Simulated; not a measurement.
GaAgSe₂ (chalcopyrite, I-42d), DFT-PBEsol with PAW potentials. The conduction-band minimum lies at Γ, with 1 equivalent valley. Second derivatives d²E/dk² of the lowest band at one valley (eV·Å²), along Cartesian directions:

| direction | d²E/dk² |
|---|---|
| [100] | 152.8 |
| [010] | 152.8 |
| [001] | 272.9 |
| [110] | 152.8 |
| [101] | 212.9 |
| [011] | 212.9 |

Q: Find the principal effective masses, the density-of-states mass and the conductivity mass.

A: Off-diagonal terms follow from H_xy = H[110] − (H_xx + H_yy)/2, and m*/mₑ = 7.620 eV·Å² over each eigenvalue: 0.028, 0.050, 0.050. One valley's DOS mass (m₁m₂m₃)^(1/3) = 0.041, conductivity mass 3/(Σ 1/mᵢ) = 0.040 mₑ.

Q: What effective density of states Nc follows at 300 K for parabolic valleys?

A: Nc = 2.509e19 × 1 × (0.041)^(3/2) ≈ 2.1e17 cm⁻³.

Symmetry was held in the PBEsol relaxation. No spin polarisation was allowed. Scalar-relativistic: spin–orbit coupling is off unless named, which matters more the heavier the elements.

Potentials: the later of the program's two PAW sets.

Edges and masses are those of Kohn–Sham bands, whose gap is no quasiparticle gap.
